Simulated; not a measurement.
Pt (fcc (Cu type), Fm-3m) at seven volumes, DFT-LDA with PAW potentials, scaled uniformly. One row is withheld.

```tsv
V (Å³/atom)	P (GPa)
13.429	37.20
13.872	22.41
14.314	10.15
14.757	0.00
15.200	?
15.643	-15.32
16.085	-21.01
```

Fit the shown pressures and predict the withheld one.

P = (3/2)B₀(x^(7/2) − x^(5/2))[1 + (3/4)(B′ − 4)(x − 1)] with x = (V₀/V)^(2/3). Least squares on the six rows gives V₀ = 14.757 Å³/atom, B₀ = 307 GPa, B′ = 5.32. At V = 15.200, x = 0.9805 and P = -8.39 GPa. The run itself gave -8.40 GPa.

Symmetry was held in the LDA relaxation. The run is not spin-polarised. Scalar-relativistic: spin–orbit coupling is off unless named, which matters more the heavier the elements.

Potentials: the earlier of the program's two PAW sets. The files were generated under PBE; for other functionals the program regenerates the frozen cores, and for LDA and PBEsol the local potential too.
